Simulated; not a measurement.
Consider the following.

SnS₂ (CdI2 type)

```xyz
3
Lattice="3.6613 0.0000 0.0000 -1.8306 3.1708 0.0000 0.0000 0.0000 5.9646" Properties=species:S:1:pos:R:3 pbc="T T T"
Sn     0.0000     0.0000     0.0000
S      0.0000     2.1138     1.4645
S      1.8306     1.0569     4.5001
```

E(V) scan at fixed shape, V₀ the volume above. The atoms relax within the cell's symmetry.

Computed with r2SCAN+rVV10 (plane waves to 500 eV, PAW, scalar-relativistic). k mesh 10×10×6 (Γ-centred), Fermi-Dirac smearing 0.05 eV. The energy includes the smearing's −TS. Compression counts positive. With the shape held, the modulus is that of even scaling; a crystal free to change shape is softer. SnS2 was relaxed with its symmetry unable to fall. The PAW data are the program's earlier set. The zero of ΔE is the relaxed starting cell.

The scan covers V/V₀ from 0.940 to 1.060 in 9 points.

### Question
What is ΔE at V/V₀ = 0.940?

### Answer
13.5 meV/atom.

### Question
What pressure does the cell carry at V/V₀ = 0.940?

### Answer
3.30 GPa.

### Question
What is ΔE at V/V₀ = 1.060?

### Answer
10.7 meV/atom.

(A scan under strain: stresses follow from slopes of the energy per volume, elastic moduli from its curvatures.)
